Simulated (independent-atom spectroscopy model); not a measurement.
# Ba₂MgGe₂O₇: neutron scattering length density

Material: Ba₂MgGe₂O₇, density 4.68 g/cm³ (from a DFT-relaxed cell). Calculated from tabulated bound coherent scattering lengths (real part) and cross sections, with absorption scaled as 1/v; nuclear scattering only.

Wavelength 1.798 Å.

* Scattering length density: 3.67 × 10⁻⁶ Å⁻²
* Critical q: 0.0136 Å⁻¹
* Absorption coefficient: 0.0338 cm⁻¹
* Incoherent coefficient: 0.00375 cm⁻¹
* N × coherent cross section (no crystal structure): 0.287 cm⁻¹
* 1/e length, absorption and incoherent: 267 mm
* X-ray scattering length density at Cu Kα (rₑNΣf₁, Henke): 34.3 × 10⁻⁶ Å⁻²
